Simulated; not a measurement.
Hf2CO2:
```
CELL_PARAMETERS angstrom
      3.25589     0.00000     0.00000
     -1.62795     2.81968     0.00000
      0.00000     0.00000    35.00000
ATOMIC_POSITIONS crystal
  O  0.33333 0.66667 0.43438
  Hf 0.66667 0.33333 0.46069
  C  0.00000 0.00000 0.50000
  Hf 0.33333 0.66667 0.53931
  O  0.66667 0.33333 0.56562
```
Free-standing layer in the xy plane with vacuum along z and no interaction between images.

Relaxed with r²SCAN+D4. Plane-wave PAW r²SCAN+D4 gives a gap of 1.27 eV.

### Question
What gap does HSE06 give on the same cell (PAW)?

### Answer
1.74 eV, 0.47 eV more. The hybrid was solved on a coarser mesh and at special points; its gap is the smallest among all of these.

```tsv
k	v1 r²SCAN+D4	c1 r²SCAN+D4	v1 HSE06	c1 HSE06
Γ	0.00	2.57	___	___
M	-1.23	1.27	-1.32	1.74
K	-2.59	2.89	___	___
```

### Question
Top valence (v1) and lowest conduction level (c1) in eV from each method's valence maximum (which need not be a listed point): supply the withheld HSE06 values.

### Answer

- K, v1 HSE06: -2.83
- K, c1 HSE06: 3.55
- Γ, v1 HSE06: 0.00
- Γ, c1 HSE06: 3.22

Cost on shared cores: the r²SCAN+D4 run (SCF on a 12×12×1 mesh, then bands and DOS) very roughly 5 core-minutes, the HSE06 run (SCF on 6×6×1, then a few points) around 12 core-minutes (rough); the tasks are unlike.

Space group P-3m1 (M2XT2 MXene (fcc sites)-type). The layer was typed in or built on a layer type; whether it exists free-standing was not checked. Symmetry was held in the r²SCAN+D4 relaxation; whether a distortion lowers the energy is not shown. The run is not spin-polarised. Scalar-relativistic: spin–orbit coupling is off unless named, which matters more the heavier the elements.

Potentials: the later of the program's two PAW sets.
